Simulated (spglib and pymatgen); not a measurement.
HgBr2 in Cmc2₁

```cif
data_Br8Hg4
_chemical_formula_sum 'Hg4 Br8'
_space_group_name_H-M_alt 'Cmc21'
_space_group_IT_number 36
_space_group_name_Hall 'C 2c -2'
_cell_length_a 4.73046
_cell_length_b 6.85414
_cell_length_c 12.78552
_cell_angle_alpha 90.000
_cell_angle_beta 90.000
_cell_angle_gamma 90.000
loop_
_space_group_symop_operation_xyz
  'x, y, z'
  '-x, -y, z+1/2'
  '-x, y, z'
  'x, -y, z+1/2'
  'x+1/2, y+1/2, z'
  '-x+1/2, -y+1/2, z+1/2'
  '-x+1/2, y+1/2, z'
  'x+1/2, -y+1/2, z+1/2'
loop_
_atom_site_label
_atom_site_type_symbol
_atom_site_symmetry_multiplicity
_atom_site_Wyckoff_symbol
_atom_site_fract_x
_atom_site_fract_y
_atom_site_fract_z
_atom_site_occupancy
Hg1 Hg 4 a 0.00000 0.33469 0.00016 1
Br1 Br 4 a 0.00000 0.39103 0.37286 1
Br2 Br 4 a 0.00000 0.05958 0.12698 1
```

### Question
How many optical modes are there at Γ, of which symmetry, and which show in IR and Raman spectra?

### Answer
Point group mm2, 6 atoms in the primitive cell, 18 modes. Γ = 6A1 + 3A2 + 3B1 + 6B2. Acoustic: A1 + B1 + B2. IR active: 5A1 + 2B1 + 5B2. Raman active: 5A1 + 3A2 + 2B1 + 5B2. Silent: none. (Labels as in phonopy's character tables, standard setting.)

The structure is the DFT-relaxed one (GGA, GGA+U or r2SCAN) of Materials Project entry mp-23292. Analysis: spglib and pymatgen, 0.01 Å.
